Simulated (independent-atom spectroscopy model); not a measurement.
CaLaVCrO₆: ion backscattering

Material: CaLaVCrO₆, density 5.323 g/cm³ (from a DFT-relaxed cell). Calculated for a thin film: kinematic factor at the mean atomic weight, Rutherford cross section in the laboratory frame with L'Ecuyer screening, area = atoms × cross section. Energy loss, isotope splitting and nuclear resonances are left out, resolution is ideal, and atoms about as light as the ion give no peak.

Input settings:

```yaml
task: "rbs"
elements: ["Ca", "La", "V", "Cr", "O"]
counts: [1, 1, 1, 1, 6]
density: 5.323   # g/cm^3
ion: "H"
ion_energy: 0.3   # MeV
scattering_angle: 165   # deg
```

Conditions: 0.3 MeV ¹H ions, scattering angle 165°.

```
energy (keV)  assignment  relative intensity  kinematic factor  cross section (b/sr)
       234.1           O                12.1            0.7805                 0.944
       271.8          Ca                12.6            0.9059                  5.90
       277.6           V                16.7            0.9252                  7.79
       278.0          Cr                18.2            0.9267                  8.48
       291.6          La               100.0            0.9719                  46.7
```

Q: How do the shares of the listed intensity compare with the atomic fractions?

A: La: 62.6 % of the intensity, 10.0 % of the atoms; Cr: 11.4 % of the intensity, 10.0 % of the atoms; V: 10.5 % of the intensity, 10.0 % of the atoms; Ca: 7.9 % of the intensity, 10.0 % of the atoms; O: 7.6 % of the intensity, 60.0 % of the atoms. The Rutherford cross section grows roughly as Z².
